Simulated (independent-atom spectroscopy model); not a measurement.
Li₄Ge₂B: electron backscattering and penetration

Material: Li₄Ge₂B, density 2.9 g/cm³ (from a cell in the Crystallography Open Database). Monte Carlo simulation with 6000 electron tracks, free-atom Dirac elastic cross sections and the Joy-Luo stopping power; no straggling, secondaries or channelling.

Beam tilt 70° from the normal.

| beam (keV) | backscatter coefficient | mean exit energy / beam energy | depth holding 99 % of tracks (nm) | median deposition depth (nm) | radius holding 90 % of exits (nm) |
| --- | --- | --- | --- | --- | --- |
| 10 | 0.55 | 0.79 | 850 | 210 | 560 |
| 30 | 0.57 | 0.81 | 5500 | 1400 | 3400 |
| 50 | 0.57 | 0.81 | 13000 | 3500 | 8300 |

Run: 1.7 s of CPU time on 1 thread of Intel(R) Xeon(R) Processor @ 2.60GHz (shared host), peak memory 0.87 GiB.
